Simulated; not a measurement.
Relaxed-ion elastic tensor of TaS2 (CdI2 type, space group No. 164) in GPa (Voigt order), DFT-LDA with PAW potentials; density 7.58 g/cm³, 17.89 Å³ per atom.

|  | 1 | 2 | 3 | 4 | 5 | 6 |
|---|---|---|---|---|---|---|
| 1 | 193 | 35.1 | 14.1 | -8.2 | 0.0 | 0.0 |
| 2 | 35.1 | 193 | 14.1 | 8.2 | 0.0 | 0.0 |
| 3 | 14.1 | 14.1 | 60.0 | 0.0 | 0.0 | 0.0 |
| 4 | -8.2 | 8.2 | 0.0 | 23.2 | 0.0 | 0.0 |
| 5 | 0.0 | 0.0 | 0.0 | 0.0 | 23.2 | -8.2 |
| 6 | 0.0 | 0.0 | 0.0 | 0.0 | -8.2 | 79.0 |

Question: Is the crystal mechanically stable?

Answer: Yes: the smallest eigenvalue of C is 22.0 GPa.

Question: Work out the Voigt, Reuss and Hill averages.

Answer: K_V = 63.7, K_R = 45.6, K_H = 54.6; G_V = 50.6, G_R = 34.6, G_H = 42.6 GPa.

Question: Give Young's modulus, Poisson's ratio, Pugh's ratio and the universal anisotropy index.

Answer: E = 9KG/(3K + G) = 101 GPa; ν = 0.19; K/G = 1.28 (brittle by the Pugh limit of 1.75); A_U = 5G_V/G_R + K_V/K_R − 6 = 2.71.

Question: Estimate the sound speeds and the Debye temperature.

Answer: v_l = √((K + 4G/3)/ρ) = 3830 m/s, v_t = √(G/ρ) = 2370 m/s, mean 2610 m/s; Θ = (h/k)(3n/4πV)^(1/3) v_m = 298 K.

Question: How much does each axis shrink under pressure?

Answer: Linear compressibilities β_i = Σ_j S_ij (j = 1 to 3): x 3.5, y 3.5, z 15 per TPa.

Space group P-3m1 (CdI2 type). The cell was relaxed with LDA under the symmetry of its start. The run is not spin-polarised. The volume moved by -17 % from the start of the relaxation. A crystal of weakly bound layers computed without a dispersion correction: the cell and the soft elastic constants depend strongly on that. As this level gives no gap, shear constants depend on the k-mesh and smearing (Fermi–Dirac, 0.1 eV here). Scalar-relativistic: spin–orbit coupling is off unless named, which matters more the heavier the elements.

Potentials: the later of the program's two PAW sets.
